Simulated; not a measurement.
Crystals of one structure type (CsCl type) and one family of elements, relaxed and computed with PBEsol (plane waves, PAW).

```json
[
 {"crystal": "ScZn", "V (Å³/atom)": "17.99", "highest Γ mode, no LO–TO term (cm⁻¹)": "202"},
 {"crystal": "LuZn", "V (Å³/atom)": "20.18", "highest Γ mode, no LO–TO term (cm⁻¹)": "143"},
 {"crystal": "YZn", "V (Å³/atom)": "21.82", "highest Γ mode, no LO–TO term (cm⁻¹)": "148"},
 {"crystal": "LaZn", "V (Å³/atom)": "25.10", "highest Γ mode, no LO–TO term (cm⁻¹)": "?"},
 {"crystal": "LaHg", "V (Å³/atom)": "28.24", "highest Γ mode, no LO–TO term (cm⁻¹)": "80"}
]
```

Problem. Fit a straight line to ln ω against ln V and predict the withheld value.

Solution. Least squares on the 4 shown rows: ln ω = -1.98 × ln V + (11.010), with a scatter of 7 %. For LaZn this gives 102. The run itself gave 122, outside the scatter: a line in volume alone leaves out the atomic masses. LaHg, the only row with Hg, which is far heavier than Zn, pulls the line down at large volumes.

Standing as an ambient phase not checked: ScZn, CsCl type; LuZn, CsCl type; YZn, CsCl type; LaZn, CsCl type; LaHg, CsCl type. All cells were relaxed under the symmetry of their starts (and spin orders); stability against distortions was not tested throughout. Rows with no word on spin ran without spin polarisation. Scalar-relativistic: spin–orbit coupling is off unless named, which matters more the heavier the elements.

Potentials: the later of the program's two PAW sets.
